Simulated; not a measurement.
Na3PrP2: competing structures

These are results of an electronic-structure code, DFT PBE, scalar-relativistic, plane waves, PAW, and for the lanthanide a 4f-in-core norm-conserving potential, not measurements. Settings: cutoff 660 eV, Γ-centred meshes spaced at most about 0.3 Å⁻¹, and about 0.25 Å⁻¹ or finer for metals (2π included), Gaussian smearing. No spin polarisation.

The zero of energy is the elements' standard structures at the same level; no fitted shifts are applied. The references include black phosphorus.

These are static total energies at zero pressure. Only the structures computed here compete, so a lower one can exist. The reference form of P is held partly by dispersion forces, which this level lacks.

Invented guesses were relaxed alike, and ends that match in structure were merged. ΔE counts from the first row. Coordination counts P atoms around Na and Pr (those within 1.25 times the shortest such distance or 1.15 times the sum of covalent radii, 1.27 where that leaves under three; the shortest distance is added where it exceeds 1.18 times the sum of covalent radii; a slash parts the counts of unlike sites). The ends were matched against large subsets of the Crystallography Open Database and the Materials Project, so a missing match doesn't prove that a structure is unreported.

```
#            reached from  type and space group  atoms  Å³/atom              coordination  ΔE (meV/atom)  gap on mesh (eV)  in databases
1  ErCo3Ni2 type (P6/mmm)      P6/mmm (No. 191)      6     22.9                Na 4, Pr 6              0              0.00      no match
2             random cell      P6/mmm (No. 191)      6     25.5  Na 2/12 from 4.4 Å, Pr 6            255              0.00      no match
3             random cell      P6/mmm (No. 191)      6     57.9     Na 4 from 4.6 Å, Pr 2            490              0.00      no match
```

The lowest: Space group P6/mmm (No. 191), hexagonal, a = 5.760 Å, c = 4.781 Å. Na has 4 Na at 2.88 Å, 4 P at 2.91 Å and 4 Pr at 3.74 Å; Pr is surrounded by 6 P at 3.33 Å and 12 Na at 3.74 Å; P has 6 Na at 2.91 Å, 3 Pr at 3.33 Å and 3 P at 3.33 Å. Its energy over the elements is −0.18 eV/atom. Whether it is stable depends on the other phases of the system, which aren't compared here. An observed structure of this formula, if there is one, may be missing.

Space group P6/mmm (No. 191). a = 5.760 Å, b = 5.760 Å, c = 4.781 Å, α = 90.00°, β = 90.00°, γ = 120.00°
```
atom  site  symmetry       x       y       z
  Na    3f       mmm  0.0000  0.5000  0.0000
  Pr    1b     6/mmm  0.0000  0.0000  0.5000
   P    2d      -6m2  0.3333  0.6667  0.5000
```

The second: Space group P6/mmm (No. 191), hexagonal, a = 5.349 Å, c = 6.171 Å. Around Na on a site of symmetry -6m2 lie 2 P at 3.09 Å and 6 Na at 3.09 Å; Na on a site of symmetry 6/mmm is surrounded by 2 Pr at 3.09 Å and 6 Na at 3.09 Å; around Pr lie 2 Na at 3.09 Å and 6 P at 3.09 Å; around P lie 2 Na at 3.09 Å, 3 Pr at 3.09 Å and 3 P at 3.09 Å. Counting P atoms around Na and Pr, the first has Na 4, Pr 6 and the second has Na 2/12 from 4.4 Å, Pr 6. Cells relaxed within their symmetry can be saddle points. Some structure types and database cells were kept out of the candidates from the start, so a known form may be missing.

The lanthanide is trivalent by construction, without f bands, f moments or other valences. The reference runs of the other elements, and any phases without the lanthanide, used 420 eV, which shifts energies against them by under 10 meV/atom. The lanthanide's reference is the lowest of its hcp, dhcp and fcc cells.
